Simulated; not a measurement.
Input:

Rb₂NaRhF₆:
```yaml
crystal:
  lattice:
    - [0.00000, 4.23411, 4.23411]
    - [4.23411, 0.00000, 4.23411]
    - [4.23411, 4.23411, 0.00000]
  atoms:
    - { symbol: Rb, position: [0.75000, 0.75000, 0.75000] }
    - { symbol: Rb, position: [0.25000, 0.25000, 0.25000] }
    - { symbol: Na, position: [0.50000, 0.50000, 0.50000] }
    - { symbol: Rh, position: [0.00000, 0.00000, 0.00000] }
    - { symbol: F, position: [0.76531, 0.23469, 0.23469] }
    - { symbol: F, position: [0.23469, 0.76531, 0.76531] }
    - { symbol: F, position: [0.23469, 0.76531, 0.23469] }
    - { symbol: F, position: [0.76531, 0.23469, 0.76531] }
    - { symbol: F, position: [0.23469, 0.23469, 0.76531] }
    - { symbol: F, position: [0.76531, 0.76531, 0.23469] }
```

This is the r²SCAN-relaxed structure.

Task: All from r²SCAN (plane waves, PAW), unless another level is named. Estimate the Bader charges.

Result: Rb +0.91, Na +0.91, Rh +1.65, F -0.73 e.

Space group Fm-3m. The workflow started from a Materials Project entry (that database holds measured and hypothetical structures alike); the Crystallography Open Database files this formula in space group No. 225, but the cells were not matched. Whether it is the stable phase at ambient conditions was not checked. The cell was relaxed with r²SCAN under the symmetry of its start; its stability against distortions is not shown here. No spin polarisation was allowed.

Potentials: the later of the program's two PAW sets.
